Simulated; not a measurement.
MgGa₂O₄ (Fd-3m, as an ordered normal spinel with Ga on all octahedral sites; real crystals are largely inverse) at seven volumes, the unnamed program at the PBEsol level (PAW), atoms relaxed in a fixed cubic cell at each. One row is withheld.

```
V (Å³/atom)  P (GPa)  gap on the k-mesh (eV)
-----------  -------  ----------------------
9.494          20.32                    4.06
9.807              ?                       ?
10.120          5.73                    3.52
10.433          0.02                    3.28
10.746         -4.84                    3.05
11.059         -8.98                    2.84
11.372        -12.50                    2.63
```

Question: Fit the shown pressures and predict the withheld one.

Answer: P = (3/2)B₀(x^(7/2) − x^(5/2))[1 + (3/4)(B′ − 4)(x − 1)] with x = (V₀/V)^(2/3). Least squares on the six rows gives V₀ = 10.434 Å³/atom, B₀ = 175 GPa, B′ = 4.35. At V = 9.807, x = 1.0422 and P = 12.41 GPa. The run itself gave 12.44 GPa.

Question: Do the same for the gap.

Answer: A parabola in y = ln(V/V₀) gives E_g = 3.28 + (-7.9)y + (4)y² eV; at y = -0.0620 that is 3.78 eV. The run gave 3.78 eV.

The cell was relaxed with PBEsol under the symmetry of its start; of distortions, only those at the zone centre were tested. Scalar-relativistic: spin–orbit coupling is off unless named, which matters more the heavier the elements.

Potentials: the later of the program's two PAW sets.
